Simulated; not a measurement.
## How much do the gradients of MgTiInS4 depend on the method?

Cell: a Materials Project structure (computed, not necessarily an observed phase).

```cif
data_MgTiInS4
_symmetry_space_group_name_H-M 'Imma'
_symmetry_Int_Tables_number 74
_cell_length_a 7.3642
_cell_length_b 7.6226
_cell_length_c 10.8066
_cell_angle_alpha 90.000
_cell_angle_beta 90.000
_cell_angle_gamma 90.000
loop_
_atom_site_label
_atom_site_type_symbol
_atom_site_symmetry_multiplicity
_atom_site_Wyckoff_symbol
_atom_site_fract_x
_atom_site_fract_y
_atom_site_fract_z
Mg Mg 4 e 0.5000 0.7500 0.8736
Ti Ti 4 d 0.2500 0.7500 0.2500
In In 4 a 0.0000 0.5000 0.0000
S7 S 8 h 0.0000 0.9765 0.2480
S8 S 8 i 0.2440 0.2500 0.9803
```

One atom of each set is listed; the run and its k-mesh use a cell of 14 atoms with edges of 7.57, 7.57, 7.57 Å.

First run. Level of theory: DFT, PBE, plane waves and PAW, scalar-relativistic, collinear spin, 420 eV cutoff, Γ-centred 6×6×6 k-points, Fermi–Dirac smearing 0.05 eV. Start moments as typed (μB): 1 on each Ti, none on the rest.

```tsv
site	V_zz (10²¹ V/m²)	η	m (μB)
Mg	0.40	0.17	0.01
Ti	-1.54	0.07	0.66
In	3.31	0.48	0.04
S7	-1.84	0.58	-0.01
S8	-2.55	0.66	0.00
```

Second run. The same atoms and settings, except that the functional is r2SCAN and the cutoff is 500 eV.

**Question.** Given the first result, estimate the second.

**Answer.** 

```csv
site,V_zz,η,change of V_zz,m (μB)
Mg,0.38,0.20,-0.02,0.01
Ti,4.94,0.96,–,0.77
In,3.38,0.51,+0.07,0.02
S7,1.42,0.91,–,-0.02
S8,2.78,0.92,–,0.00
```

The largest change of V_zz along a kept axis is on In, from 3.31 to 3.38. The whole tensor moves most on Ti, by 4.23 along its most changed direction. In per cent, |V_zz| changes by +2 on In (all sites that start above 2, bar those whose gradient vanishes or changes sign or whose main axis turns by over 40°). On S8, S7, Ti the largest principal value lies along another axis in the second run, so the two V_zz can't be compared directly. The absolute magnetisation of the cell goes from 2.1 to 2.3 μB.

With no gap above 0.1 eV, as in a metal, the gradients can converge slowly in k. Without spin–orbit coupling (the program notes it for In) the gradients can shift by some per cent, and by up to a factor of two, as the program warns. Semilocal functionals can leave a metal where correlation in the d or f shell opens a gap in the real compound, and that would change the values at and beside Ti. All moments are parallel here, as the start or the cell imposes; many such compounds order antiparallel, where fields and spin densities carried over to other atoms largely cancel. The magnetic order is the one that the run reached from its start moments, not necessarily the measured one (the real compound may not order at all).
For the second run: The largest force is 0.3 eV/Å, so the atoms aren't at the calculated equilibrium and relaxing them would move these values. The program didn't check the stability of this electronic state in full, so a lower one may lie near.

Time and hardware: of two timed runs behind this (inputs of 14 atoms), the shorter needed 3.6 min of wall time and the longer 13 min, on one thread of Arm Neoverse V2. Launch command: `dft run input.yaml --threads 1 --pin off --max-ram 3072MiB --backend cpu --events-out ev --progress --plain --runs-dir out`. The hosts were shared, so the times are rough. The program was a development build.
